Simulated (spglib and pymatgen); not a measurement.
Simulated powder pattern, Cu Kα1, λ = 1.54056 Å (kinematic, ideal powder, no thermal factors, no anomalous dispersion; the 14 strongest lines at most, above 1 %, up to 2θ = 90°):

```
2θ (°)  I/Imax (%)
------  ----------
24.62           53
25.96          100
26.53           49
28.02           90
36.51           69
40.54           37
42.81           28
44.68           25
45.43           16
46.49           33
47.77           29
49.11           31
52.40           30
66.46           22
```

Q: To which candidate does the pattern belong?
A) PbF2, Fm-3m (No. 225), a = b = c = 5.9159 Å, α = β = γ = 90.00°
B) BaF2, Pnma (No. 62), a = 6.7135 Å, b = 4.0526 Å, c = 7.9785 Å, α = β = γ = 90.00°
C) KF, Fm-3m (No. 225), a = b = c = 5.3088 Å, α = β = γ = 90.00°
D) NaF, Fm-3m (No. 225), a = b = c = 4.5718 Å, α = β = γ = 90.00°

A: B, BaF2, Pnma (No. 62), a = 6.7135 Å, b = 4.0526 Å, c = 7.9785 Å, α = β = γ = 90.00°

Other candidates: KF, DFT-relaxed, Materials Project mp-463; NaF, DFT-relaxed, Materials Project mp-682; PbF2, DFT-relaxed, Materials Project mp-315.

The structure is the DFT-relaxed one (GGA, GGA+U or r2SCAN) of Materials Project entry mp-555585. Worked out with spglib and pymatgen to 0.01 Å.
